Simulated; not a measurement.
An input:

Input:
```yaml
crystal:
  lattice:
    - [3.6376308527, 0.0, 0.0]
    - [-1.8188154263, 3.150280728, 0.0]
    - [0.0, 0.0, 6.3398428438]
  atoms:
    - { symbol: Ho, position: [0.3333333333, 0.6666666667, 0.2129504269] }
    - { symbol: Ho, position: [0.6666666667, 0.3333333333, 0.7870495731] }
    - { symbol: C, position: [0.0, 0.0, 0.0] }
    - { symbol: F, position: [0.6666666667, 0.3333333333, 0.3853188772] }
    - { symbol: F, position: [0.3333333333, 0.6666666667, 0.6146811228] }
    # starting site moments not shown
kpoints:
  mp_grid: { grid: [9, 9, 5] }
hamiltonian:
  xc: r2scan
  pseudopotentials: { kind: paw }
magnetization: { spin_polarized: true }
scf:
  occupations: { method: gaussian, width: 0.02 }
relax:
  f_tol: 0.01
  max_steps: 60
  cell: { stress_tol: 0.015 }
output: { eigenvalues: true, populations: true }
```

Problem. How many symmetry operations and irreducible k-points will the run report?

Solution. 12 operations, 50 of 405 k-points.

Problem. With a cutoff of 500 eV, how many plane waves at Γ?

Solution. 1835.

It took around 3 core-minutes (rough) on shared server cores.

Space group P-3m1. The first step of the workflow began from a Materials Project structure, measured or hypothetical; the Crystallography Open Database copy checked does not list it. Its standing as an ambient phase is unchecked. Symmetry was held in the r²SCAN relaxation; whether a distortion lowers the energy is not shown. The run started spin-polarised and ended ferromagnetic, the only order run, not a proven ground state. Caveat: open 4f shells can settle in a state that is not the lowest. No Hubbard U is applied. Scalar-relativistic: spin–orbit coupling is off unless named, which matters more the heavier the elements.

Potentials: the later of the program's two PAW sets.

The program is a plane-wave DFT code.
